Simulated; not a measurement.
Te2Rh:
```cif
data_RhTe2
_chemical_formula_sum 'Rh1 Te2'
_space_group_name_H-M_alt 'P-3m1'
_space_group_IT_number 164
_space_group_name_Hall '-P 3 2"'
_cell_length_a 3.96401
_cell_length_b 3.96401
_cell_length_c 5.49825
_cell_angle_alpha 90.000
_cell_angle_beta 90.000
_cell_angle_gamma 120.000
loop_
_atom_site_label
_atom_site_type_symbol
_atom_site_symmetry_multiplicity
_atom_site_Wyckoff_symbol
_atom_site_fract_x
_atom_site_fract_y
_atom_site_fract_z
_atom_site_occupancy
Rh1 Rh 1 a 0.00000 0.00000 0.00000 1
Te1 Te 2 d 0.33333 0.66667 0.24936 1
```

Relaxed at zero pressure with PBE (plane waves, PAW).

Q: The volume is raised by 3 % and shape and atoms relax at that volume. What pressure results, and how do the axes share the change?

A: -0.9 GPa; a 0.2 %, b 0.2 %, c 2.6 %; the energy rises by 2 meV/atom.

Q: Give the new structure.

A: 
Space group P-3m1 (No. 164); a = b = 3.972 Å, c = 5.642 Å, α = β = 90.00°, γ = 120.00°

| atom | site | symmetry | x | y | z |
|---|---|---|---|---|---|
| Rh | 1a | -3m. | 0.0000 | 0.0000 | 0.0000 |
| Te | 2d | 3m. | 0.3333 | 0.6667 | 0.2433 |

The phase is kept; no other phase was compared at this pressure.

The workflow started from an entry of the Crystallography Open Database (COD), which files this formula under 2 space groups. Its standing as an ambient phase is unchecked. Symmetry was held in the PBE relaxation; whether a distortion lowers the energy is not shown. The run is not spin-polarised. A crystal of weakly bound layers computed without a dispersion correction: the cell and the soft elastic constants depend strongly on that. Scalar-relativistic: spin–orbit coupling is off unless named, which matters more the heavier the elements.

Potentials: the later of the program's two PAW sets.
